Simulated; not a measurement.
Li2Se:
```yaml
crystal:
  lattice:
    - [0.00000, 2.99268, 2.99268]
    - [2.99268, 0.00000, 2.99268]
    - [2.99268, 2.99268, 0.00000]
  atoms:
    - { symbol: Li, position: [0.25000, 0.25000, 0.25000] }
    - { symbol: Li, position: [0.75000, 0.75000, 0.75000] }
    - { symbol: Se, position: [0.00000, 0.00000, 0.00000] }
```

Relaxed with r²SCAN. Special points in fractions of this cell's reciprocal vectors: Γ (0.000, 0.000, 0.000); X (0.500, 0.000, 0.500); U (0.625, 0.250, 0.625); K (0.375, 0.375, 0.750); L (0.500, 0.500, 0.500); W (0.500, 0.250, 0.750).

Task: List the band energies nearest the valence-band maximum at these points for r²SCAN in a plane-wave PAW code.

Result: In eV from the valence-band maximum; about four levels below and three above (degenerate sets whole), none deeper than 8.9 eV; points with the same levels are listed once.

| k | below | above |
|---|---|---|
| Γ | 0.00 0.00 0.00 | 4.10 6.34 6.34 6.34 |
| X | -2.32 -1.45 -1.45 | 3.48 6.86 11.38 11.38 |
| U | -2.10 -2.10 -1.17 | 4.65 7.97 9.40 |
| L | -2.95 -0.52 -0.52 | 5.88 6.62 6.62 |
| W | -1.93 -1.93 -1.75 | 5.64 7.21 8.83 8.83 |

Space group Fm-3m (anti-fluorite). The cell was relaxed with r²SCAN under the symmetry of its start. Spin–orbit coupling is left out wherever it is not named.

Potentials: the later of the program's two PAW sets.
